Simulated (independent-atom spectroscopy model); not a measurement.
Simulated ion backscattering from a thin film (Rutherford cross sections with L'Ecuyer screening, mean atomic weights, no energy loss or resonances); ideal resolution, and atoms about as light as the ion give no peak. Conditions: 2.3 MeV ⁴He ions, scattering angle 150°.

Q: Which composition gives this spectrum?

| energy (keV) | relative intensity |
| --- | --- |
| 1903 | 37.6 |
| 2014 | 100.0 |
| 2046 | 29.3 |

In this model the signal per atom, relative to the largest, is 0.428 for the peak at 1903, 0.852 for the peak at 2014, 1.00 for the peak at 2046.

A. Cd₄Te₃Se
B. Cd₂Te₃Se₄
C. Cd₄TeSe₃
D. Cd₂TeSe

A: C. Assignments: 1903 Se, 2014 Cd, 2046 Te. Intensity over signal per atom gives Se 37.6/0.428 ≈ 88, Cd 100.0/0.852 ≈ 120, Te 29.3/1.00 ≈ 29, in the ratio 3 : 4 : 1.
